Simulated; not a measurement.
One crystal and one scan (energy against volume) at two levels, PBE (plane waves to 420 eV, PAW, scalar-relativistic) and PBEsol (plane waves to 420 eV, PAW, scalar-relativistic), each from its own relaxed cell and on its own mesh.

The crystal is PbS (rock salt); the cell is scaled evenly about its relaxed volume V₀.

E stands for the smeared free energy. PbS was relaxed with its symmetry unable to fall. Spin-orbit coupling is left out, though Pb is heavy. The relaxation of PbS began in P3_121 and ended in this group. The relaxation of PbS began in Pnma and ended in this group.

```tsv
quantity	run 1	run 2
Lattice constant a (Å)	6.009	5.903
Band gap of the relaxed cell, no spin-orbit coupling (eV)	0.49	0.19
Bulk modulus B₀ (third-order Birch-Murnaghan fit) (GPa)	52.7	59.5
```

Problem. Which run is which level?

Solution. Run 1 is PBE, run 2 is PBEsol. PBE gives the higher value for: lattice constant a; band gap of the relaxed cell, no spin-orbit coupling. PBE gives the lower value for: bulk modulus B₀.

(A scan under strain: stresses follow from slopes of the energy per volume, elastic moduli from its curvatures.)
